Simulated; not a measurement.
Relaxed TiSi₂ (C54 type, space group Fddd):

```yaml
crystal:
  lattice:
    - [0.00000, 4.13243, 4.28241]
    - [2.40310, 0.00000, 4.28241]
    - [2.40310, 4.13243, 0.00000]
  atoms:
    - { symbol: Si, position: [0.66301, 0.33699, 0.66301] }
    - { symbol: Si, position: [0.33699, 0.66301, 0.33699] }
    - { symbol: Si, position: [0.58699, 0.91301, 0.58699] }
    - { symbol: Si, position: [0.91301, 0.58699, 0.91301] }
    - { symbol: Ti, position: [0.00000, 0.00000, 0.00000] }
    - { symbol: Ti, position: [0.25000, 0.25000, 0.25000] }
```

In this cell atom 6 (Ti, nearest neighbour Si at 2.558 Å; its periodic images, 4.8 Å or more away, move with it) is moved by u·(1.000, 0.000, 0.000) + v·(0.000, 0.000, 1.000), with u and v in Å along Cartesian x and z; the rest is frozen.

Level of theory: PBE (plane waves to 420 eV, PAW, scalar-relativistic). k mesh 10×10×10 (Γ-centred), Fermi-Dirac smearing 0.05 eV. Stress and pressure are positive under compression. With partly filled bands, energies and forces of such displacements shift with the k mesh and the smearing. The PAW data are the program's earlier set. TiSi2 is run without spin polarisation. TiSi2 was relaxed with its symmetry unable to fall.

```json
[
 {"P (GPa)": "v = -0.380", "u = -0.380": "10.4", "u = -0.253": "7.8", "u = -0.127": "(withheld)", "u = 0.000": "(withheld)", "u = 0.127": "(withheld)", "u = 0.253": "7.8", "u = 0.380": "10.4"},
 {"P (GPa)": "v = -0.253", "u = -0.380": "(withheld)", "u = -0.253": "(withheld)", "u = -0.127": "3.0", "u = 0.000": "2.5", "u = 0.127": "3.0", "u = 0.253": "(withheld)", "u = 0.380": "(withheld)"},
 {"P (GPa)": "v = -0.127", "u = -0.380": "5.3", "u = -0.253": "2.7", "u = -0.127": "1.1", "u = 0.000": "0.6", "u = 0.127": "1.1", "u = 0.253": "2.7", "u = 0.380": "5.3"},
 {"P (GPa)": "v = 0.000", "u = -0.380": "(withheld)", "u = -0.253": "2.1", "u = -0.127": "0.5", "u = 0.000": "0.0", "u = 0.127": "0.5", "u = 0.253": "2.1", "u = 0.380": "(withheld)"},
 {"P (GPa)": "v = 0.127", "u = -0.380": "5.3", "u = -0.253": "2.7", "u = -0.127": "1.1", "u = 0.000": "0.6", "u = 0.127": "1.1", "u = 0.253": "2.7", "u = 0.380": "5.3"},
 {"P (GPa)": "v = 0.253", "u = -0.380": "(withheld)", "u = -0.253": "(withheld)", "u = -0.127": "3.0", "u = 0.000": "2.5", "u = 0.127": "3.0", "u = 0.253": "(withheld)", "u = 0.380": "(withheld)"},
 {"P (GPa)": "v = 0.380", "u = -0.380": "10.4", "u = -0.253": "7.8", "u = -0.127": "(withheld)", "u = 0.000": "(withheld)", "u = 0.127": "(withheld)", "u = 0.253": "7.8", "u = 0.380": "10.4"}
]
```

Some entries are withheld; supply them.


- v = -0.380, u = -0.127: 6.2
- v = -0.380, u = 0.000: 5.6
- v = -0.380, u = 0.127: 6.2
- v = -0.253, u = -0.380: 7.2
- v = -0.253, u = -0.253: 4.6
- v = -0.253, u = 0.253: 4.6
- v = -0.253, u = 0.380: 7.2
- v = 0.000, u = -0.380: 4.7
- v = 0.000, u = 0.380: 4.7
- v = 0.253, u = -0.380: 7.2
- v = 0.253, u = -0.253: 4.6
- v = 0.253, u = 0.253: 4.6
- v = 0.253, u = 0.380: 7.2
- v = 0.380, u = -0.127: 6.2
- v = 0.380, u = 0.000: 5.6
- v = 0.380, u = 0.127: 6.2

(For displaced atoms, the force is minus the slope of the energy, and its curvature is a force constant, which sets phonon frequencies.)
